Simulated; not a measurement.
### Question
Ca (bcc (W type), Im-3m) is relaxed with r²SCAN (plane waves, PAW). What lattice parameters of the conventional cell result?

### Answer
a = 4.425 Å.

This is a known high-temperature phase of the composition, computed here at zero pressure and temperature. Symmetry was held in the r²SCAN relaxation; its stability against distortions is not shown here.

Potentials: the later of the program's two PAW sets.
